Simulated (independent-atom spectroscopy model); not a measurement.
**Electron backscattering and penetration of GdSi₃Ir**

Material: GdSi₃Ir, density 8.263 g/cm³ (from a DFT-relaxed cell). Monte Carlo simulation with 6000 electron tracks, free-atom Dirac elastic cross sections and the Joy-Luo stopping power; no straggling, secondaries or channelling.

Input settings:

```yaml
task: "sem"
elements: ["Gd", "Si", "Ir"]
counts: [1, 3, 1]
density: 8.263   # g/cm^3
beam_energy: [3, 10, 15]   # keV
tilt: 45   # deg
```

Beam tilt 45° from the normal.

| beam (keV) | backscatter coefficient | mean exit energy / beam energy | depth holding 99 % of tracks (nm) | median deposition depth (nm) | radius holding 90 % of exits (nm) |
| --- | --- | --- | --- | --- | --- |
| 3 | 0.46 | 0.74 | 64 | 16 | 33 |
| 10 | 0.50 | 0.76 | 370 | 99 | 210 |
| 15 | 0.49 | 0.78 | 690 | 190 | 380 |

Run: 0.94 s of CPU time on 1 thread of Intel(R) Xeon(R) Processor @ 2.60GHz (shared host), peak memory 0.87 GiB.
